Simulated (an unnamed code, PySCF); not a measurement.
A molecule has these computed properties:

```
Property                                                                                                                                                                           Result
-------------------------------------------------------------------------------------------------------------------------------------------------------------------------  --------------
orbital gap (CAM-B3LYP/def2-TZVPD, PySCF; gas phase, geometry B3LYP-D3(BJ)/def2-TZVPD)                                                                                            9.38 eV
atomisation energy De (CCSD(T)/CBS(def2-TZVPPD,def2-QZVPPD), the unnamed code; geometry B3LYP-D3(BJ)/def2-TZVP (unnamed code). Frozen core, no spin-orbit coupling)                        194.8 kcal/mol
vertical ionisation energy (to the doublet) (CCSD(T)/CBS(def2-TZVPPD,def2-QZVPPD), the unnamed code; geometry B3LYP-D3(BJ)/def2-TZVP (unnamed code). Frozen core, no spin-orbit coupling)         9.88 eV
dipole moment (r2SCAN/def2-TZVPD, PySCF; gas phase, geometry B3LYP-D3(BJ)/def2-TZVPD)                                                                                              0.32 D
highest occupied level (r2SCAN/def2-TZVPD, PySCF; gas phase, geometry B3LYP-D3(BJ)/def2-TZVPD)                                                                                   -6.77 eV
orbital gap (PBE/def2-TZVPD, PySCF; gas phase, geometry B3LYP-D3(BJ)/def2-TZVPD)                                                                                                  5.53 eV
mean static polarisability (PBE/def2-TZVPD, PySCF; gas phase, geometry B3LYP-D3(BJ)/def2-TZVPD)                                                                                48.3 bohr³
mean static polarisability (CAM-B3LYP/def2-TZVPD, PySCF; gas phase, geometry B3LYP-D3(BJ)/def2-TZVPD)                                                                          47.0 bohr³
dipole moment (r2SCAN/def2-TZVPD, PySCF; gas phase, geometry PBE0-D3(BJ)/def2-TZVPD)                                                                                               0.30 D
```

Problem. Which substance is it?
A. F2Sb+ (SMILES [F][Sb+][F])
B. H3Sb+ (SMILES [SbH3+], multiplicity 2)
C. I2Sb+ (SMILES [I][Sb+][I])
D. H3Sb (SMILES [SbH3])

Solution. D, H3Sb (SMILES [SbH3]). The others differ: I2Sb+ (SMILES [I][Sb+][I]) has orbital gap 1.61 eV (PBE/def2-TZVPD, PySCF; gas phase, geometry PBE0-D3(BJ)/def2-SVP) and mean static polarisability 105 bohr³ (CAM-B3LYP/def2-TZVPD, PySCF; gas phase, geometry PBE0-D3(BJ)/def2-SVP); H3Sb+ (SMILES [SbH3+], multiplicity 2) has mean static polarisability 32.8 bohr³ (PBE/def2-TZVPD, PySCF) and mean static polarisability 32.6 bohr³ (CAM-B3LYP/def2-TZVPD, PySCF; gas phase, geometry PBE-D3(BJ)/def2-TZVPD); F2Sb+ (SMILES [F][Sb+][F]) has mean static polarisability 27.5 bohr³ (CAM-B3LYP/def2-TZVPD, PySCF; gas phase, geometry B3LYP-D3(BJ)/def2-TZVP) and mean static polarisability 28.8 bohr³ (PBE/def2-TZVPD, PySCF; gas phase, geometry B3LYP-D3(BJ)/def2-TZVP).

The unnamed code is a program for electronic structure.
